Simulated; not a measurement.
Input file for the program:

Input:
```yaml
crystal:
  lattice:
    - [3.622265702, 0.0, 0.0]
    - [0.0, 3.622265702, 0.0]
    - [0.0, 0.0, 29.0]
  periodic: [true, true, false]
  atoms:
    - { symbol: C, position: [0.0, 0.0, 0.5] }
    - { symbol: C, position: [0.5, 0.5, 0.5] }
    - { symbol: C, position: [0.1298089282, 0.6298089282, 0.5208516167] }
    - { symbol: C, position: [0.8701910718, 0.3701910718, 0.5208516167] }
    - { symbol: C, position: [0.6298089282, 0.8701910718, 0.4791483833] }
    - { symbol: C, position: [0.3701910718, 0.1298089282, 0.4791483833] }
kpoints:
  mp_grid: { grid: [8, 8, 1] }
hamiltonian:
  xc: r2scan
  dispersion: d4
  pseudopotentials: { kind: paw }
scf:
  occupations: { method: fixed }
output:
  optics: { e_range: [0.0, 10.0], de: 0.05, sigma: 0.1, bands: { spectra_wanted_up_to: 8 eV } }
```

Output (shortened):

```
output.optics: the spectra are integrated over the Brillouin zone by k·p interpolation around the k-points, where levels, occupations, output.optics.sigma and …
Pseudopotential: C, paw, valence charge 4
Functional definition: r2SCAN
Crystal: 6 atoms, lattice volume = 380.503 Å³
Basis set: ecut = 500 eV, 9713 PW (Γ), exchange–correlation on 108×108×864 points (64 copies of the dense FFT grid, shifted against one another)
Bands: 18, of which v1, the nominal top of the filled ones, is band 12 counted from 1 (11 counted from 0)
Symmetry: 8 space group operations
Space group: P-421m (ITA 113), of the structure as read, at distance tolerance 7.2e-5 Å
k-points: 15 of 64
SCF iter   1: F=—  HF=-1504.304635 eV  |F-HF|=—  |Δ(HF+E_count)|=         —  Δρ=8.26e-3  dr2=2.07e-1  dr2_τ=1.08e0  ethr=1.77e-3  ⟨swp⟩=7.0  Hψ=1566  notcnv=0  defer=60
preconditioner: auto → none
SCF iter   2: F=—  HF=-1504.450270 eV  |F-HF|=—  |Δ(HF+E_count)|=   1.46e-1  Δρ=4.47e-3  dr2=3.40e-2  dr2_τ=4.74e-3  ethr=8.63e-4  ⟨swp⟩=2.5  Hψ=599  notcnv=0  defer=60
SCF iter   3: F=—  HF=-1504.452397 eV  |F-HF|=—  |Δ(HF+E_count)|=   2.13e-3  Δρ=1.82e-3  dr2=5.51e-3  dr2_τ=4.36e-4  ethr=1.42e-4  ⟨swp⟩=3.9  Hψ=588  notcnv=0  defer=60
SCF iter   4: F=—  HF=-1504.455252 eV  |F-HF|=—  |Δ(HF+E_count)|=   2.86e-3  Δρ=2.29e-4  dr2=1.05e-4  dr2_τ=1.30e-5  ethr=2.30e-5  ⟨swp⟩=3.7  Hψ=487  notcnv=0  defer=60
SCF iter   5: F=—  HF=-1504.455353 eV  |F-HF|=—  |Δ(HF+E_count)|=   1.00e-4  Δρ=4.83e-5  dr2=5.50e-6  dr2_τ=6.27e-7  ethr=4.37e-7  ⟨swp⟩=3.4  Hψ=596  notcnv=0  defer=60
SCF iter   6: F=—  HF=-1504.455364 eV  |F-HF|=—  |Δ(HF+E_count)|=   1.13e-5  Δρ=9.12e-6  dr2=1.21e-7  dr2_τ=1.25e-8  ethr=2.29e-8  ⟨swp⟩=2.7  Hψ=497  notcnv=0  defer=60
SCF iter   7: F=—  HF=-1504.455491 eV  |F-HF|=—  |Δ(HF+E_count)|=   1.27e-4  Δρ=1.67e-6  dr2=6.86e-9  dr2_τ=1.16e-9  ethr=5.05e-10  ⟨swp⟩=3.3  Hψ=611  notcnv=0  defer=60
SCF iter   8: F=—  HF=-1504.455491 eV  |F-HF|=—  |Δ(HF+E_count)|=   5.49e-9  Δρ=2.58e-7  dr2=1.24e-10  dr2_τ=9.27e-12  ethr=2.86e-11  ⟨swp⟩=2.9  Hψ=513  notcnv=0  defer=60
SCF iter   9: F=-1504.455491 eV  HF=-1504.455491 eV  |F-HF|=3.62e-11  |Δ(HF+E_count)|=  4.56e-10  Δρ=2.78e-8  dr2=1.81e-12  dr2_τ=1.22e-13  ethr=1.00e-12  ⟨swp⟩=21.4  Hψ=2386  notcnv=0
SCF 1 converged in 9 iterations: F = -1504.455491 eV  dr2 = 1.81e-12
NSCF: frozen V_eff on 15 k-points
Optics k sum: 0 of 15 k-points
Optics k sum: 1 of 15 k-points
Optics k sum: 2 of 15 k-points
Optics k sum: 3 of 15 k-points
Optics k sum: 4 of 15 k-points
Optics k sum: 5 of 15 k-points
Optics k sum: 6 of 15 k-points
Optics k sum: 7 of 15 k-points
Optics k sum: 8 of 15 k-points
Optics k sum: 9 of 15 k-points
Optics k sum: 10 of 15 k-points
Optics k sum: 11 of 15 k-points
Optics k sum: 12 of 15 k-points
Optics k sum: 13 of 15 k-points
Optics k sum: 14 of 15 k-points
Optics k sum: 15 of 15 k-points
Optics k sum: 0 of 15 k-points
Optics k sum: 1 of 15 k-points
Optics k sum: 2 of 15 k-points
Optics k sum: 3 of 15 k-points
Optics k sum: 4 of 15 k-points
Optics k sum: 5 of 15 k-points
Optics k sum: 6 of 15 k-points
Optics k sum: 7 of 15 k-points
Optics k sum: 8 of 15 k-points
Optics k sum: 9 of 15 k-points
Optics k sum: 10 of 15 k-points
Optics k sum: 11 of 15 k-points
Optics k sum: 12 of 15 k-points
Optics k sum: 13 of 15 k-points
Optics k sum: 14 of 15 k-points
Optics k sum: 15 of 15 k-points
NSCF: frozen V_eff on 1 k-points
NSCF: frozen V_eff on 1 k-points
NSCF: frozen V_eff on 1 k-points
WARN: output.optics: on 38 of the rows wanted, those up to 8.000 eV, the energy-loss function is not bounded in the bands left out, and is left empty along …
SCF converged after 9 iterations
Free energy (F): -1504.455491 eV
Harris-Foulkes:  -1504.455491 eV  (|F-HF|=3.62e-11)
Internal energy: -1504.455491 eV  (E = F + TS)
E sigma→0 (E₀):  -1504.455491 eV
Fermi energy:    -6.418428 eV
--- Per-component energies (eV) ---
  E_band       = -337.678660
  E_kinetic    = 539.981747
  E_local      = -26342.024662  (includes V_loc(G=0)·N_el)
  E_nonlocal   = 160.784473
  E_hartree    = 12855.237920
  E_xc         = -281.439075
  E_vxc        = -390.015763  (∫ρ·V_xc dr)
  E_paw        = -603.975357  (= ΣΔE_a)
  E_vpaw       = -38.845093  (= ΣTr[D̂ρ^β])
  E_aug_tail   = 0.000026  (compensation charges beyond the density's cutoff)
  E_vtau       = 21.964863  (kinetic-family band-sum trace: ∫τ·v_τ [+ j·A + Jᵃ·Aᵃ] dr)
  E_ewald      = 12167.365374
  E_disp       = -0.237295  (pairwise vdW)
  E_core_change = -0.148642  (= ΣΔE_core)
  E_smearing   =  0.000000  (= −TS)
  E_closure    =  0.000000  (closes the sum)
  Σ components = -1504.455491   (vs F -1504.455491, Δ=0.00e0)
  [band-id]    e_kinetic+e_local+e_nonlocal+2·e_hartree+e_vxc+e_vpaw+e_augmentation_tail+e_vtau = -337.678569   (vs E_band -337.678660, Δ=9.10e-5)
--- Band table (eV; the first three rows and the last of 15) ---
  k-point 0: bands = ["-26.1646", "-19.8604", "-17.5144", "-17.0013", "-17.0013", "-13.5896", "-12.6912", "-11.2083", "-11.2083", "-8.7495", "-7.7992", "-6.4685", "-3.6043", "-3.6043", "-0.5267 (-0.5270°)", "-0.0592 (-0.0770°)", "0.2131", "0.5619"]
  k-point 1: bands = ["-26.0257", "-20.2504", "-18.3913", "-16.8711", "-15.6730", "-14.1009", "-12.5142", "-11.4468", "-10.9158", "-9.0183", "-7.6415", "-6.4184", "-3.7253", "-3.3543", "-0.2391 (-0.2397°)", "0.1270 (0.1079°)", "0.4345", "0.7424"]
  k-point 2: bands = ["-25.6103", "-21.4530", "-18.4325", "-16.4858", "-15.1289", "-14.3989", "-12.7316", "-11.0971", "-10.3945", "-9.8243", "-7.1878", "-6.5069", "-3.8239", "-2.7994", "0.4098 (0.4080°)", "0.6350 (0.6212°)", "1.0810", "1.2398"]
  k-point 14: bands = ["-22.0713", "-22.0713", "-21.5904", "-21.5904", "-12.2888", "-12.2888", "-12.2509", "-12.2509", "-8.5682", "-8.5682", "-6.7153", "-6.7153", "-1.8577", "-1.8577", "2.1502", "2.1502", "3.0200", "3.0200"]
  ° read free of the cell's end (the report's vacuum.weakly_bound_levels)
```

Cost: about 2.5 core-minutes (a rough figure) on shared cores.

Space group P-42_1m (buckled pentagonal (penta-graphene)-type). The layer was typed in or built on a layer type; whether it exists free-standing was not checked. The r²SCAN+D4 relaxation kept the symmetry of its start; its stability against distortions is not shown here.

Potentials: the later of the program's two PAW sets.

The program is a plane-wave DFT code.
